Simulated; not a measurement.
Consider the following.

HfSO:
```cif
data_Hf4O4S4
_chemical_formula_sum 'Hf4 S4 O4'
_space_group_name_H-M_alt 'P 1'
_space_group_IT_number 1
_cell_length_a 5.68060
_cell_length_b 5.68060
_cell_length_c 5.68060
_cell_angle_alpha 90.000
_cell_angle_beta 90.000
_cell_angle_gamma 90.000
loop_
_space_group_symop_operation_xyz
  'x, y, z'
loop_
_atom_site_label
_atom_site_type_symbol
_atom_site_fract_x
_atom_site_fract_y
_atom_site_fract_z
_atom_site_occupancy
Hf1 Hf 0.67995 0.82005 0.17995 1
Hf2 Hf 0.82005 0.17995 0.67995 1
Hf3 Hf 0.17995 0.67995 0.82005 1
Hf4 Hf 0.32005 0.32005 0.32005 1
S1 S 0.91880 0.41880 0.08120 1
S2 S 0.58120 0.58120 0.58120 1
S3 S 0.41880 0.08120 0.91880 1
S4 S 0.08120 0.91880 0.41880 1
O1 O 0.40481 0.59519 0.09519 1
O2 O 0.09519 0.40481 0.59519 1
O3 O 0.90481 0.90481 0.90481 1
O4 O 0.59519 0.09519 0.40481 1
```

This is the r²SCAN-relaxed structure.

Question: All from DFT-r²SCAN with PAW potentials, unless another level is named. Predict the smallest direct gap on the standard path.

Answer: 4.00 eV.

Question: Give the formation energy from the elements (no fitted shifts).

Answer: -2.79 eV/atom.

Question: What about the band gap?

Answer: 3.29 eV (indirect).

Question: Predict the electron effective mass.

Answer: 0.88, 0.97, 0.97 mₑ (principal values).

Question: Give the HSE06 gap on the r²SCAN cell.

Answer: 4.01 eV.

Question: Give the valence-band maximum.

Answer: at Γ.

Space group P2_13. The first step of the workflow began from a Materials Project structure, measured or hypothetical; the Crystallography Open Database copy checked does not list it. Whether it is the stable phase at ambient conditions was not checked. The cell was relaxed with r²SCAN under the symmetry of its start; whether a distortion lowers the energy is not shown. The run is not spin-polarised. The references are the lowest solids computed at this level, not always the standard phases (solids in place of the gases). Scalar-relativistic: spin–orbit coupling is off unless named, which matters more the heavier the elements.

Potentials: the later of the program's two PAW sets.
